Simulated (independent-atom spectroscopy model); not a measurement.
Simulated for a thin foil from relativistic binary-encounter-Bethe cross sections with tabulated yields, Coster-Kronig feeding and branching; no absorption or detector response. Only a fixed set of main lines is modelled (Kα, Kβ; from Sc Lℓ, Lη, Lα, Lβ1-4,6,15, Lγ1-3; from Gd Mα and Mβ, which are rough), and Siegbahn partners within 80 eV are merged at their weighted mean. Lines under 0.5 % are left out. Conditions: 200 keV beam, spectrum up to 40 keV.

**Question.** Every element of the compound shows at least one peak. Which elements are present, and in what ratio?

```tsv
energy (keV)	relative intensity
1.293	4.3
1.339	1.6
1.481	100.0
1.522	53.9
1.523	0.50
1.526	43.0
1.570	13.9
1.598	5.8
3.795	1.1
4.285	29.8
4.620	13.3
4.690	5.3
4.935	4.5
5.281	2.1
5.549	1.2
6.545	1.4
7.411	32.3
8.313	2.6
8.402	13.5
8.537	3.5
8.757	5.5
9.780	2.4
10.121	1.5
11.908	70.2
13.290	10.7
13.469	0.81
30.625	2.3
30.973	4.3
34.964	1.2
```

In this model the signal per atom, relative to the largest, is 0.619 for the peak at 1.481, 1.00 for the peak at 1.522, 0.553 for the peak at 4.285.

**Answer.** CsYbBr₃. Assignments: 1.293 Br Lℓ, 1.339 Br Lη, 1.481 Br Lα1,2, 1.522 Yb Mα1,2, 1.523 Br Lβ6, 1.526 Br Lβ1, 1.570 Yb Mβ, 1.598 Br Lβ3,4, 3.795 Cs Lℓ, 4.285 Cs Lα1,2, 4.620 Cs Lβ1, 4.690 Cs Lβ3,4, 4.935 Cs Lβ2,15, 5.281 Cs Lγ1, 5.549 Cs Lγ2,3, 6.545 Yb Lℓ, 7.411 Yb Lα1,2, 8.313 Yb Lβ4, 8.402 Yb Lβ1, 8.537 Yb Lβ3, 8.757 Yb Lβ2,15, 9.780 Yb Lγ1, 10.121 Yb Lγ2,3, 11.908 Br Kα1,2, 13.290 Br Kβ1,3, 13.469 Br Kβ2, 30.625 Cs Kα2, 30.973 Cs Kα1, 34.964 Cs Kβ1,3. Intensity over signal per atom gives Br 100.0/0.619 ≈ 160, Yb 53.9/1.00 ≈ 54, Cs 29.8/0.553 ≈ 54, in the ratio 3 : 1 : 1.
